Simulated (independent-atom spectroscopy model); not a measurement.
Simulated: angle-resolved photoelectron peak ratio of a uniform film on a substrate, with effective attenuation lengths from TPP-2M inelastic mean free paths (nominal band gaps) corrected for elastic scattering by the single-scattering albedo, Dirac-Hartree-Slater cross sections, magic-angle geometry in the dipole approximation. Angles are from the surface normal. Film Sc (2.76 g/cm³) on GaAs (5.32 g/cm³), photon energy 1486.7 eV, peaks Sc 2p3/2 (film) and Ga 2p3/2 (substrate).

Attenuation lengths: 2.45 nm for the film peak in the film, 0.991 nm for the substrate peak in the film and 0.826 nm in the substrate.

Problem. The model is R = R∞·[1 − exp(−d/(L_f cos θ))]/exp(−d/(L_s cos θ)), with L_f and L_s the lengths of the film and substrate peaks in the film, and R∞ = 0.9582 the ratio of the two bulk signals. How thick is the film?

```
emission angle (°)  film/substrate ratio
                 0                 0.224
                10                 0.228
                20                 0.243
                30                 0.272
                40                 0.323
                45                 0.363
                50                 0.418
                55                 0.499
```

Solution. d = 0.41 nm. At normal emission 1 − exp(−d/L_f) = 0.154 and exp(−d/L_s) = 0.661, which gives R ≈ 0.224.
